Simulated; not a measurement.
RbTi2P3O12 — Rb-85 nuclear quadrupole resonance

Cell: a computed structure from the Materials Project (it need not be an observed phase).

Space group R-3c:H (No. 167); a = 8.4390, c = 23.8032 Å, γ = 120.00°.

| site | Wyckoff | site symmetry | x | y | z |
| --- | --- | --- | --- | --- | --- |
| Rb | 6b | -3. | 0.0000 | 0.0000 | 0.0000 |
| Ti | 12c | 3. | 0.0000 | 0.0000 | 0.8492 |
| P | 18e | .2 | 0.6132 | 0.9465 | 0.4167 |
| O13 | 36f | 1 | 0.1847 | 0.7290 | 0.4676 |
| O25 | 36f | 1 | 0.3644 | 0.8675 | 0.5652 |

One atom of each set is listed; the run and its k-mesh use a cell of 36 atoms with edges of 9.31, 9.31, 9.31 Å.

Method: Kohn–Sham DFT, LDA, plane waves and PAW, scalar-relativistic, 420 eV cutoff, Γ-centred 3×3×3 k-points, Fermi–Dirac smearing 0.02 eV.

Rb-85: I = 5/2, Q = 276.0 mb (year-2017 value). Static lattice, zero field.

(1) The simulated lines lie at 7.02, 14.0 MHz. What are |C_Q|, η and |V_zz| at Rb?

Results:

(1) For I = 5/2 and η = 0 the lines are 3|C_Q|/20 and twice that; η pulls their ratio below 2. Here |C_Q| = 46.8 MHz, η = 0.00 and |V_zz| = 7.02 × 10²¹ V/m². The calculation gives V_zz negative; the lines don't show the sign. The site has 6 O at 2.89 Å.

An axis of threefold or higher order runs through Rb, so V_zz lies along it and η is zero.

At this cell the LDA pressure is -8 GPa, so with LDA the cell would shrink if it were relaxed. The largest force is 0.4 eV/Å, so the atoms aren't at the calculated equilibrium and relaxing them would move these values. Without spin–orbit coupling (the program notes it for Rb) the gradients can shift by some per cent, and by up to a factor of two, as the program warns.

Hardware: 1 thread of Intel Xeon 6975P-C (Granite Rapids) (x86_64; 16 cores open to the job, memory cap 2.5 GiB, no GPU), a shared host with a load of 0.4 a core. Wall time 39 s, CPU time 39 s, peak memory 1.1 GiB.
